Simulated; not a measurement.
Phonons of ThS (rocksalt structure)

Level of theory: DFT, PBEsol, scalar-relativistic, no spin polarisation; plane waves to 420 eV with PAW datasets, Gaussian smearing of 0.15 eV. The datasets are the program's generated set soft_2.

```xyz
2
Lattice="0.0000 2.8271 2.8271 2.8271 0.0000 2.8271 2.8271 2.8271 0.0000" Properties=species:S:1:pos:R:3 pbc="T T T"
Th    2.8271    2.8271    2.8271
S     0.0000    0.0000    0.0000
```

The start was a prototype's sites filled with these elements; the Crystallography Open Database holds the compound in this structure.

Force constants come from finite displacements in a 2×2×2 supercell (the unit cell's 10×10×10 k-mesh, folded to it); the long-range dipole term is not included. Points in reciprocal vectors of this cell: Γ = (0.000, 0.000, 0.000), X = (0.500, 0.000, 0.500), U = (0.625, 0.250, 0.625), K = (0.375, 0.375, 0.750), L = (0.500, 0.500, 0.500), W = (0.500, 0.250, 0.750).

Frequencies at the named points (cm⁻¹, imaginary ones negative):
| point | ω (cm⁻¹) |
| --- | --- |
| Γ | 0 0 0 293 293 293 |
| X | 70 70 77 292 292 296 |
| U | 76 92 95 295 297 305 |
| K | 76 92 95 295 297 305 |
| L | 103 103 110 309 309 313 |
| W | 75 75 112 289 304 304 |

Question: Is the structure dynamically stable along this path, and where does the spectrum end?

Answer: Yes: no branch is imaginary beyond numerical noise. The highest frequency is 313 cm⁻¹, at L. Points that don't fit the supercell are interpolated.

Question: What does the harmonic approximation give for the vibrational free energy, entropy and heat capacity?

Answer: Zero-point energy 36.1 meV/atom.
```csv
T (K),F_vib (meV/atom),S (J/K per mole of atoms),C_V (J/K per mole of atoms)
100,31.2,11.7,14.1
200,12.5,23.9,20.6
300,-17.1,32.7,22.8
400,-54.6,39.4,23.7
500,-98.4,44.8,24.1
600,-147.1,49.2,24.4
700,-200.1,53.0,24.5
800,-256.7,56.2,24.6
900,-316.5,59.1,24.7
1000,-379.2,61.7,24.7
```

The highest mode, 313 cm⁻¹, is worth 450 K. At 300 K the heat capacity has reached 91 % of the classical limit 3R = 24.9 J/K per mole of atoms.

The crystal is a metal or nearly so; low and unstable modes depend on mesh and smearing.

Cost: 31 s on 4 threads of Arm Neoverse V2, with other jobs on the host, peak memory 1.4 GiB.

Spin–orbit coupling, which matters for such heavy elements, is left out.
